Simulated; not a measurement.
Hg:
```
Hg
1.0
   -1.88978     1.88978     1.67166
    1.88978    -1.88978     1.67166
    1.88978     1.88978    -1.67166
Hg
1
Direct
  0.00000   0.00000   0.00000
```

Relaxed with plane-wave PAW PBEsol. Indices refer to the conventional cell of I4/mmm, a = b = 3.780 Å, c = 3.343 Å, α = β = γ = 90.00°.

Q: Simulate the powder diffraction pattern (Cu Kα, λ = 1.54184 Å; lines above 1 %) up to 2θ = 90°.

A: Simulated powder pattern, Cu Kα, λ = 1.54184 Å (kinematic, ideal powder, no thermal factors, no anomalous dispersion; the 30 strongest lines at most, above 1 %, up to 2θ = 90°):

```json
[
 {"2θ (°)": "33.53", "d (Å)": "2.673", "I/Imax (%)": "60", "hkl": "(110)"},
 {"2θ (°)": "35.86", "d (Å)": "2.504", "I/Imax (%)": "100", "hkl": "(101)"},
 {"2θ (°)": "48.15", "d (Å)": "1.890", "I/Imax (%)": "22", "hkl": "(200)"},
 {"2θ (°)": "54.93", "d (Å)": "1.672", "I/Imax (%)": "7.5", "hkl": "(002)"},
 {"2θ (°)": "61.47", "d (Å)": "1.508", "I/Imax (%)": "43", "hkl": "(211)"},
 {"2θ (°)": "65.91", "d (Å)": "1.417", "I/Imax (%)": "18", "hkl": "(112)"},
 {"2θ (°)": "70.47", "d (Å)": "1.336", "I/Imax (%)": "7.3", "hkl": "(220)"},
 {"2θ (°)": "76.01", "d (Å)": "1.252", "I/Imax (%)": "12", "hkl": "(202)"},
 {"2θ (°)": "80.33", "d (Å)": "1.195", "I/Imax (%)": "10", "hkl": "(310)"},
 {"2θ (°)": "81.68", "d (Å)": "1.179", "I/Imax (%)": "10.0", "hkl": "(301)"}
]
```

The first step of the workflow began from a Materials Project structure, measured or hypothetical; the Crystallography Open Database copy checked does not list it. It is not the usual solid phase (space group No. 166). Symmetry was held in the PBEsol relaxation; its stability against distortions is not shown here. The substance is a gas or liquid at ambient conditions. Axis ratios of metals converge slowly with the k-mesh, so a and c are less sure than the volume. Scalar-relativistic: spin–orbit coupling is off unless named, which matters more the heavier the elements.

Potentials: the later of the program's two PAW sets.
